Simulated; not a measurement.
NaBi:
```cif
data_BiNa
_chemical_formula_sum 'Na1 Bi1'
_space_group_name_H-M_alt 'P4/mmm'
_space_group_IT_number 123
_space_group_name_Hall '-P 4 2'
_cell_length_a 3.42224
_cell_length_b 3.42224
_cell_length_c 4.95754
_cell_angle_alpha 90.000
_cell_angle_beta 90.000
_cell_angle_gamma 90.000
loop_
_atom_site_label
_atom_site_type_symbol
_atom_site_symmetry_multiplicity
_atom_site_Wyckoff_symbol
_atom_site_fract_x
_atom_site_fract_y
_atom_site_fract_z
_atom_site_occupancy
Na1 Na 1 d 0.50000 0.50000 0.50000 1
Bi1 Bi 1 a 0.00000 0.00000 0.00000 1
```

Relaxed at zero pressure with PBE in a plane-wave PAW code.

### Question
The volume is raised by 9 % and shape and atoms relax at that volume. What pressure results, and how do the axes share the change?

### Answer
-2.1 GPa; a 2.4 %, b 2.4 %, c 3.9 %; the energy rises by 18 meV/atom.

### Question
Give the new structure.

### Answer

Space group P4/mmm (No. 123); a = 3.5055 Å, b = 3.5055 Å, c = 5.1499 Å, α = 90.00°, β = 90.00°, γ = 90.00°

```json
[
 {"atom": "Na", "site": "1d", "symmetry": "4/mmm", "x": "0.5000", "y": "0.5000", "z": "0.5000"},
 {"atom": "Bi", "site": "1a", "symmetry": "4/mmm", "x": "0.0000", "y": "0.0000", "z": "0.0000"}
]
```

The phase is kept; no other phase was compared at this pressure.

The first step of the workflow began from a Materials Project structure, measured or hypothetical; the Crystallography Open Database copy checked does not list it. With Na and Bi taken as one species the cell has the higher symmetry Fm-3m, so it may be an ordered model of a mixed-site phase. Whether it is the stable phase at ambient conditions was not checked. Symmetry was held in the PBE relaxation; of distortions, only those at the zone centre were tested. Axis ratios of metals converge slowly with the k-mesh, so a and c are less sure than the volume. Spin–orbit coupling is left out wherever it is not named.

Potentials: the later of the program's two PAW sets.
